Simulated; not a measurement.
## fluorite-structured CmP2

Computed with an electronic-structure code (plane waves, PAW, 420 eV cutoff): PBEsol, scalar-relativistic, collinear spin, Γ-centred 8×8×8 mesh, 0.05 eV Gaussian smearing. The datasets are the program's generated set soft_2.

```xyz
3
Lattice="0.0000 3.4125 3.4125 3.4125 0.0000 3.4125 3.4125 3.4125 0.0000" Properties=species:S:1:pos:R:3 pbc="T T T"
Cm    0.0000    0.0000    0.0000
P     1.7063    1.7063    1.7063
P     5.1188    5.1188    5.1188
```

The structure was built from a prototype; whether the compound forms in it isn't claimed.

Magnetic state: ferromagnetic, site spin moments Cm 6.46; P -0.13 μB.

The pressure at this geometry is -9.4 GPa.

Which orbitals carry the states at the Fermi level, and how many states are there?

Within 0.1 eV of it: P 3p 66 %, Cm 5f 19 %, Cm 6d 12 % (shares among the projected shells; no valence p shell of Cm is among them). The density of states at the Fermi level is about 3.2 states/eV per cell, averaged over 0.3 eV.

Density of states (tetrahedra, averaged over 0.5 eV; states/eV per cell of 3 atoms; energy in eV from the Fermi level):

| E (eV) | DOS |
| --- | --- |
| -7.60 | 0.0 |
| -7.10 | 0.0 |
| -6.60 | 0.0 |
| -6.10 | 0.0 |
| -5.60 | 0.0 |
| -5.10 | 0.0 |
| -4.60 | 0.0 |
| -4.10 | 0.5 |
| -3.60 | 1.0 |
| -3.10 | 2.5 |
| -2.60 | 10.1 |
| -2.10 | 9.1 |
| -1.60 | 2.5 |
| -1.10 | 1.8 |
| -0.60 | 2.6 |
| -0.10 | 3.0 |
| 0.40 | 3.3 |
| 0.90 | 1.0 |
| 1.40 | 10.4 |
| 1.90 | 3.5 |
| 2.40 | 1.6 |
| 2.90 | 2.3 |
| 3.40 | 2.6 |
| 3.90 | 1.5 |
| 4.40 | 1.4 |
| 4.90 | 1.8 |
| 5.40 | 2.6 |
| 5.90 | 2.7 |

Without a U the 5f levels of Cm lie too near the Fermi level, so their share of the states there, and what hangs on it, is overstated. No spin–orbit coupling, a notable omission for heavy elements. The run wasn't fully tested for a lower electronic state. Site moments are of spin, integrated over atomic spheres. No antiparallel order was tried.

Time and hardware: the run behind this (3 atoms in its input, 2 SCF iterations) needed 8 s on 4 threads (processor not recorded). The program was a development build.
